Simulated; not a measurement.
How much do the gradients of Y5Tl3 depend on the method?

Cell: a computed structure from the Materials Project (it need not be an observed phase), atoms as given.

```cif
data_Y5Tl3
_symmetry_space_group_name_H-M 'P6_3/mcm'
_symmetry_Int_Tables_number 193
_cell_length_a 8.9998
_cell_length_b 8.9998
_cell_length_c 6.6962
_cell_angle_alpha 90.000
_cell_angle_beta 90.000
_cell_angle_gamma 120.000
loop_
_atom_site_label
_atom_site_type_symbol
_atom_site_symmetry_multiplicity
_atom_site_Wyckoff_symbol
_atom_site_fract_x
_atom_site_fract_y
_atom_site_fract_z
Y1 Y 4 d 0.6667 0.3333 0.0000
Y5 Y 6 g 0.7616 0.7616 0.7500
Tl Tl 6 g 0.4015 0.4015 0.7500
```

One atom of each set is listed.

First run. The numbers come from a DFT calculation (PBE, plane waves and PAW, scalar-relativistic, 420 eV cutoff, Γ-centred 4×4×5 k-points, Fermi–Dirac smearing 0.05 eV).

```json
{"site": "Y1", "V_zz (10²¹ V/m²)": "-2.89", "η": "0.00"}
{"site": "Y5", "V_zz (10²¹ V/m²)": "-5.57", "η": "0.23"}
{"site": "Tl", "V_zz (10²¹ V/m²)": "34.1", "η": "0.16"}
```

Second run. The same atoms and settings, except that the functional is r2SCAN, the cutoff is 500 eV and the mesh is 5×5×5.

Task: Given the first result, estimate the second.

Result: 

| site | V_zz | η | change of V_zz |
| --- | --- | --- | --- |
| Y1 | -2.89 | 0.00 | 0.00 |
| Y5 | -5.76 | 0.25 | -0.19 |
| Tl | 39.0 | 0.12 | +4.93 |

The largest change of V_zz is on Tl, from 34.1 to 39.0. In per cent, |V_zz| changes by 0 to +3 on Y, +14 on Tl (all sites that start above 2).

Spin–orbit coupling is left out, which by the program's warning shifts gradients at and beside heavy atoms such as Tl by some per cent, and by up to a factor of two.

Time and hardware: of two timed runs behind this (inputs of 16 atoms), the shorter took 47 s of wall time and the longer 2.1 min, on one thread of Arm Neoverse V2. Launch command: `dft run input.yaml --threads 1 --pin off --max-ram 3072MiB --backend cpu --events-out ev --progress --plain --runs-dir out`. The hosts were shared, so the times are rough. The program was a development build.
